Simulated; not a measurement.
Bi2Te3-type Cm2Te3

The computed numbers are results of PBE, scalar-relativistic (collinear spin) in a plane-wave PAW code at 420 eV, 8×8×8 k-mesh, Gaussian smearing of 0.05 eV. The datasets are the program's generated set soft_2.

```yaml
crystal:
  lattice:
    - [2.23991, 1.29321, 11.08559]
    - [-2.23991, 1.29321, 11.08559]
    - [0.00000, -2.58643, 11.08559]
  atoms:
    - { symbol: Cm, position: [0.39408, 0.39408, 0.39408] }
    - { symbol: Cm, position: [0.60592, 0.60592, 0.60592] }
    - { symbol: Te, position: [0.00000, 0.00000, 0.00000] }
    - { symbol: Te, position: [0.22471, 0.22471, 0.22471] }
    - { symbol: Te, position: [0.77529, 0.77529, 0.77529] }
```

This is a trial structure made by placing the elements on a prototype's sites, so it needn't be the stable form.

Magnetic state: antiferromagnetic, site spin moments Cm 6.72, -6.72 μB.

Path: Γ–T–H2 | H0–L–Γ–S0 | S2–F–Γ, with Γ = (0.000, 0.000, 0.000), T = (0.500, 0.500, 0.500), H2 = (0.824, 0.176, 0.500), H0 = (0.500, -0.176, 0.176), L = (0.500, 0.000, 0.000), S0 = (0.338, -0.338, 0.000), S2 = (0.662, 0.000, 0.338), F = (0.500, 0.000, 0.500) in reciprocal vectors of the calculation's cell.

**Question.** Is it a metal or an insulator, and if it has a gap, where are the band edges on this path?

**Answer.** An insulator with a gap of 1.17 eV on the path, the valence band topping between Γ and S0 and the conduction band bottoming at L; the smallest direct gap is 1.26 eV.

Bands as a text map, energy in eV from the Fermi level (dashes), each leg drawn with the same width, + spin up, o spin down, # both:
```
  4.86 |     #  # ##     ###        #         #          #  #  
  4.57 |##### ### ############################ ############  ##
  4.29 |     #  ###  #  #   ##    ####   #  ###  ####     #### 
  4.00 |############# ############## ###################### ###
  3.71 |     #  ##  ######## ####  ##     #### ####  ## ####   
  3.43 |   ##     # # ###   #######  #   ## # ###  ###### ###  
  3.14 |###      # # #   #   #  ## ## #### ####  #  #####  ####
  2.86 |##############    ########## #########    ##### #######
  2.57 |         ###  ######       ##     ##  ######      #    
  2.29 |           #######  ##########   # ######   #########  
  2.00 |        ### ##   ##          #  ###  #   ##          # 
  1.71 |############       #         ########      ##        ##
  1.43 |                    #      ##                #    ###  
  1.14 |############        ################         ##########
  0.86 |#######################################################
  0.57 |#######################################################
  0.29 |                                                       
  0.00 |-------------------------------------------------------
 -0.29 |                                                       
 -0.57 |#########                   ######                  ###
 -0.86 |  ###   ###                ## # ####               ### 
 -1.14 |     ####################### #   ## ###############    
 -1.43 |########################### ###########################
 -1.71 |        ##  ########      ###    ############  ##  ##  
 -2.00 |     ######  #####   #####  #    ## # #########  ####  
 -2.29 |#####################  #####################    #######
 -2.57 |##      ## ##   #  ####  #   ####   #  ##   #####    ##
 -2.86 |          ## ### ########  ##    ### ##  #######  ###  
        Γ      T      HH       L       Γ       SS      F      Γ
```

Formal charges Cm³⁺, Te²⁻ leave Cm³⁺ with an open 5f⁷ shell. A part-filled shell gives a gap only if something splits it: here on each such atom exchange fills one spin channel and leaves the other empty, so the half-filled shell acts almost as a closed one, and the gap is 1.17 eV.

Within 0.6 eV of the edges the projected states are 73 % Te 5p at the top of the valence band and 93 % Cm 5f at the bottom of the conduction band. Without a U the empty f levels lie too low, so this edge is partly the functional's doing; with a U it could pass to the Cm d band and the gap widen.

It took roughly 13 core-minutes on a shared host.

Semilocal functionals without a U place occupied f levels too high and empty ones too low, so gaps that touch them come out too small. No spin–orbit coupling, a notable omission for heavy elements. The run wasn't fully tested for a lower electronic state. Site moments are of spin, integrated over atomic spheres. The structure is built of weakly bound layers, and this functional has no dispersion term, so their spacing and all that hangs on it (volume, the soft elastic constants, low modes, dielectric constants) are poorly given.
